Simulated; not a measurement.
**Is this In4O stable against decomposition?**

The calculation used an electronic-structure code, DFT PBE, scalar-relativistic, plane waves, PAW. All cells share a 420 eV cutoff and Γ-centred k meshes spaced at most about 0.3 Å⁻¹ (about 0.25 or finer for metals, 2π included). No spin polarisation.

The zero of energy is the elements' standard structures at the same level (O₂ as a molecule); no fitted shifts are applied.

Temperature and zero-point effects are left out.

The competitors are the elements and 4 reference phases of this chemical system (from databases or known types: In2O, In2O3, InO, InO2), relaxed at the same level; other known phases may be missing.

The candidate was reached from: Hg4Pt type (Im-3m).

```cif
data_structure
_symmetry_space_group_name_H-M 'Im-3m'
_symmetry_Int_Tables_number 229
_cell_length_a 6.2397
_cell_length_b 6.2397
_cell_length_c 6.2397
_cell_angle_alpha 90.000
_cell_angle_beta 90.000
_cell_angle_gamma 90.000
_cell_volume 242.93
loop_
_atom_site_label
_atom_site_type_symbol
_atom_site_symmetry_multiplicity
_atom_site_Wyckoff_symbol
_atom_site_fract_x
_atom_site_fract_y
_atom_site_fract_z
_atom_site_occupancy
In1 In 8 c 0.25000 0.25000 0.25000 1
O1 O 2 a 0.00000 0.00000 0.00000 1
```

**Question.** Into what would it decompose?

**Answer.** Its formation energy is -0.134 eV/atom. The lowest competing mixture at this composition is this:

```
phase     space group             source  share of atoms  ΔE_f (eV/atom)
   In               -            element          0.6667         -0.0017
In2O3  Ia-3 (No. 206)  Materials Project          0.3333          -1.556
```

The lowest database cell of In (-0.0017) lies slightly below the reference, hence the non-zero entry.

The mixture lies at -0.520 eV/atom, and the candidate lies 0.39 eV/atom above it. The candidate matches no cell in the subsets of the Crystallography Open Database and the Materials Project at hand. A phase this far over the hull is unlikely to be made.
